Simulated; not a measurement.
AlRh:
```xyz
2
Lattice="3.0008 0.0000 0.0000 0.0000 3.0008 0.0000 0.0000 0.0000 3.0008" Properties=species:S:1:pos:R:3 pbc="T T T"
Al     1.5004     1.5004     1.5004
Rh     0.0000     0.0000     0.0000
```

Relaxed with PBE. Special points in fractions of this cell's reciprocal vectors: Γ (0.000, 0.000, 0.000); X (0.000, 0.500, 0.000); M (0.500, 0.500, 0.000); R (0.500, 0.500, 0.500).

Q: List the band energies nearest the Fermi level at these points for PBE in a plane-wave PAW code.

A: In eV from the Fermi level; about four levels below and three above (degenerate sets whole), none deeper than 8.9 eV; points with the same levels are listed once.

| k | below | above |
|---|---|---|
| Γ | -4.81 -4.81 -1.68 -1.68 -1.68 | 4.98 4.98 4.98 |
| X | -4.14 -3.13 -3.13 -1.48 | 0.26 6.66 9.84 9.84 |
| M | -2.78 -2.78 -2.48 -2.48 -0.54 | 3.39 4.20 9.68 |
| R | -5.74 -5.74 -5.74 -0.47 -0.47 | 1.64 2.84 2.84 2.84 |

Space group Pm-3m (CsCl type). The cell is a constructed one: a structure type filled with these elements; the Crystallography Open Database copy checked does not list it. Whether it is the stable phase at ambient conditions was not checked. Symmetry was held in the PBE relaxation; its stability against distortions is not shown here. No spin polarisation was allowed. Spin–orbit coupling is left out wherever it is not named.

Potentials: the earlier of the program's two PAW sets.
